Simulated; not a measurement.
With the unnamed program at the PBE level (PAW), NaNbO₃ in the cubic perovskite structure (Pm-3m) relaxes to a = 3.976 Å. Na has 12 nearest neighbours from 2.81 Å (cuboctahedral); Nb has 6 nearest neighbours from 1.99 Å (octahedral). Its formation energy from the elements is -2.47 eV/atom, with no fitted shifts.

It is gapped at this level: 1.65 eV (indirect). The valence maximum lies at R and the conduction minimum at Γ. HSE06 on the same cell gives 2.90 eV. Gap from PBE with spin–orbit coupling: 1.61 eV.

The bulk modulus is 181 GPa. The relaxed-ion elastic constants in GPa are C11 = 403, C12 = 71.2, C44 = 74.6. The elastic constants imply a Debye temperature near 695 K. Perturbation theory gives ε∞ = 6.13. Born charges are Na +1.13, Nb +9.52, O -3.55 e. The phonon dispersion is unstable, down to 204i cm⁻¹. Without the LO–TO term the highest mode at Γ lies at 510 cm^-1. Bader charges are Na +0.90, Nb +2.78, O -1.23 e.

This is a known high-temperature phase of the composition, computed here at zero pressure and temperature. The cell was relaxed with PBE under the symmetry of its start. No spin polarisation was allowed. The references are the lowest solids computed at this level, not always the standard phases (solids in place of the gases). Scalar-relativistic: spin–orbit coupling is off unless named, which matters more the heavier the elements.

Potentials: the later of the program's two PAW sets.
